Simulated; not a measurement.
ZnO (rock salt, space group No. 225), DFT-r²SCAN with PAW potentials, all energies at zero smearing, with the estimated change up to a 700 eV cutoff added, with one set of potentials and settings (totals compare only within such a set). Cell of 2 atoms (1 Zn, 1 O): -3894.736 eV.

```tsv
element	reference phase	E (eV/atom)
Zn	P6_3/mmc, 2 atoms in the cell	-3325.6811
O	C2/m, 4 atoms in the cell, spin-polarised	-566.0346
```

Formation energy per atom, worked out: (-3894.736 − 1×(-3325.6811) − 1×(-566.0346))/2 = -1.510 eV/atom (-146 kJ per mol of atoms), at 0 K, without zero-point energy or fitted corrections.

Space group Fm-3m (rock salt). This is a known high-pressure phase of the composition, computed here at zero pressure and temperature. Symmetry was held in the r²SCAN relaxation; its stability against distortions is not shown here. The references are the lowest solids computed at this level, not always the standard phases (solids in place of the gases).

Potentials: the earlier of the program's two PAW sets.
